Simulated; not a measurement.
Computed with DFT PBE, scalar-relativistic, plane waves, PAW. All cells share a 420 eV cutoff and Γ-centred k meshes spaced at most about 0.3 Å⁻¹ (about 0.25 or finer for metals, 2π included). No spin polarisation in the final relaxations.

These are static total energies at zero pressure. All come from trial cells, and lower structures may exist.

**Question.** Which of these relaxed structures of Mo4Ru is the lowest in energy?
A. Space group Im-3m (No. 229), cubic, a = 5.742 Å. Mo has 2 Ru at 2.49 Å and 6 Mo at 2.87 Å; around Ru lie 8 Mo at 2.49 Å.
B. Space group P-43m (No. 215), cubic, a = 4.531 Å. Mo has 1 Ru at 2.40 Å, 3 Mo at 2.49 Å and 6 Mo at 3.28 Å; Ru is surrounded by 4 Mo at 2.40 Å.

**Answer.** B. It has space group P-43m (No. 215); the next, A, with space group Im-3m (No. 229), lies 148 meV/atom higher. Counting all near atoms (those within 1.25 times the shortest distance at each site; a plus sign parts nearer from farther groups), the lowest has Mo 4, Ru 4 and the next has Mo 2+6, Ru 8. Even the lowest lies +1.19 eV/atom against the elements.

Cells relaxed within their symmetry can be saddle points. Some types were kept out of the candidates beforehand, so the set may lack a known form.

Time and hardware: of two of the runs behind this (PBE cell relaxation; inputs of 5 atoms), the shorter needed 1.8 min of wall time and the longer 2 min, on one thread of Intel Xeon at 2.5 GHz (Skylake/Cascade Lake). The hosts were shared, and the program was a development build.
